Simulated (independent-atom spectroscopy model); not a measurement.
Calculated for a thin film: kinematic factor at the mean atomic weight, Rutherford cross section in the laboratory frame with L'Ecuyer screening, area = atoms × cross section. Energy loss, isotope splitting and nuclear resonances are left out, resolution is ideal, and atoms about as light as the ion give no peak. Conditions: 1.5 MeV ⁴He ions, scattering angle 170°.

**Question.** Which composition gives this spectrum?

```tsv
energy (keV)	relative intensity
1144	17.0
1364	100.0
```

In this model the signal per atom, relative to the largest, is 0.170 for the peak at 1144, 1.00 for the peak at 1364.

A. ErNi
B. Er₃Ni₂
C. ErNi₅
D. ErNi₃

**Answer.** A. Assignments: 1144 Ni, 1364 Er. Intensity over signal per atom gives Ni 17.0/0.170 ≈ 100, Er 100.0/1.00 ≈ 100, in the ratio 1 : 1.
